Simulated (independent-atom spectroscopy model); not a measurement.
Peak areas are calculated for a homogeneous solid (computed cross sections, dipole angular factors, TPP-2M paths, tabulated binding energies of the elements, no chemical shifts). The TPP-2M gap parameter is set to 0, which shortens the paths if the solid is an insulator. Listed are full shells bound by more than 14 eV, with kinetic energy above 150 eV and area above 1 % of the strongest (a doublet is listed only if both partners pass the cuts on binding and kinetic energy, and then whole if its stronger partner passes 1 %); Auger lines and the 2s levels of N, O and F are left out, and shallow levels are bands in real solids. Conditions: photon energy 1486.7 eV, 90° between source and analyser; density 3.522 g/cm³.

Q: Which composition gives this spectrum?

```
binding energy (eV)  relative intensity
               15.3                 1.9
               16.3                 1.0
               30.5                 1.2
               32.1                16.2
               33.3                11.3
               95.6                26.1
              112.0                10.1
              113.0                 7.0
              153.2                 7.8
              162.5                15.2
              163.6                 7.8
              230.9                22.3
              239.1                16.6
              248.7                 8.5
              326.7                 7.5
              528.2               100.0
              537.5                68.7
              766.4                52.8
              812.7                24.2
              940.0                16.1
```

In this model the signal per atom, relative to the largest, is 0.332 for the peak at 239.1, 1.00 for the peak at 528.2, 0.128 for the peak at 230.9.

A. Rb₂Sb₂S₃
B. RbSbS₂
C. Rb₃SbS₃
D. Rb₂Sb₄S₇

A: D. Assignments: 15.3 Rb 4p3/2, 16.3 Rb 4p1/2, 30.5 Rb 4s, 32.1 Sb 4d5/2, 33.3 Sb 4d3/2, 95.6 Sb 4p, 112.0 Rb 3d5/2, 113.0 Rb 3d3/2, 153.2 Sb 4s, 162.5 S 2p3/2, 163.6 S 2p1/2, 230.9 S 2s, 239.1 Rb 3p3/2, 248.7 Rb 3p1/2, 326.7 Rb 3s, 528.2 Sb 3d5/2, 537.5 Sb 3d3/2, 766.4 Sb 3p3/2, 812.7 Sb 3p1/2, 940.0 Sb 3s. Intensity over signal per atom gives Rb 16.6/0.332 ≈ 50, Sb 100.0/1.00 ≈ 100, S 22.3/0.128 ≈ 180, in the ratio 2 : 4 : 7.
